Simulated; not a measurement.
AlN (rock salt)

```
CELL_PARAMETERS angstrom
      0.00000     2.03528     2.03528
      2.03528     0.00000     2.03528
      2.03528     2.03528     0.00000
ATOMIC_POSITIONS crystal
  Al 0.50000 0.50000 0.50000
  N  0.00000 0.00000 0.00000
```

E(V) scan at fixed shape, V₀ the volume above. Symmetry pins the atoms to their sites.

Computed with PBE (plane waves to 420 eV, PAW, scalar-relativistic). k mesh 14×14×14 (Γ-centred), Fermi-Dirac smearing 0.05 eV. The energy includes the smearing's −TS. Stress and pressure are positive under compression. AlN was placed on the given prototype; in this space group it isn't among the measured cells at hand, so whether it has been observed is unchecked; the measured ambient cells at hand have space group No. 186 or 216. AlN was relaxed with its symmetry unable to fall. The relaxation of AlN began in Pnma and ended in this group. The zero of ΔE is the relaxed starting cell.

```csv
V (Å³/atom),ΔE (meV/atom)
7.082,withheld
7.352,136.0
7.621,72.2
7.891,30.3
8.161,7.2
8.431,0.0
8.701,6.4
8.970,24.5
9.240,52.3
9.510,88.6
9.780,131.9
```

Question: Fit a third-order Birch-Murnaghan form (E₀, V₀, B₀, B₀′ free) to the given rows and predict ΔE at V = 7.082.

Answer: Least squares on the 10 given rows: ΔE = E₀ + (9V₀B₀/16)·y²·[2 + (B₀′ − 4)y], y = (V₀/V)^(2/3) − 1, with V₀ = 8.430 Å³/atom, B₀ = 251.2 GPa (160.2 GPa = 1 eV/Å³; the term in eV is multiplied by 1000), B₀′ = 4.03, E₀ = 0.04 meV/atom; root-mean-square residual 0.09 meV/atom. At 7.082 the fit gives 226.1 meV/atom; the calculation gives 225.9 meV/atom, so the extrapolation is off by 0.2 (+0.1 %). For the pressure the fit gives 62.2 GPa against the computed 61.9 GPa.

(Under strain, the slope of the energy per volume gives the stress and its curvature an elastic modulus.)
